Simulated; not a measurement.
**In₂O₃ and its competing phases**

The calculation used DFT PBE, scalar-relativistic, plane waves, PAW. All cells share a 420 eV cutoff and Γ-centred k meshes spaced at most about 0.3 Å⁻¹ (2π included). No spin polarisation.

Energies over the elements count from the elements' standard structures at the same level (O₂ as a molecule), with no fitted energy shifts.

All energies are static (0 K, no zero-point motion).

The competitors are the elements and 2 reference phases of this chemical system (from databases or known types: In2O3, InO2), relaxed at the same level; other known phases may be missing.

The candidate was reached from: random cell.

```yaml
crystal:
  lattice:
    - [1.77444, 1.02447, 6.39204]
    - [-1.77444, 1.02447, 6.39204]
    - [0.00000, -2.04895, 6.39204]
  atoms:
    - { symbol: In, position: [0.36840, 0.36840, 0.36840] }
    - { symbol: In, position: [0.87057, 0.87057, 0.87057] }
    - { symbol: O, position: [0.02664, 0.02664, 0.02664] }
    - { symbol: O, position: [0.25224, 0.25224, 0.25224] }
    - { symbol: O, position: [0.48141, 0.48141, 0.48141] }
```

Question: Where does it stand against these competitors?

Answer: Not the lowest form: another structure of the same formula lies lower. Its formation energy is -1.463 eV/atom. The lowest competing phase at this composition is this:

```
phase     space group             source  share of atoms  ΔE_f (eV/atom)
In2O3  Ia-3 (No. 206)  Materials Project          1.0000          -1.556
```

The candidate lies 93 meV/atom above this phase. The candidate matches no cell in the subsets of the Crystallography Open Database and the Materials Project at hand. It is metastable at best. Whether it is a true minimum wasn't tested by phonons.
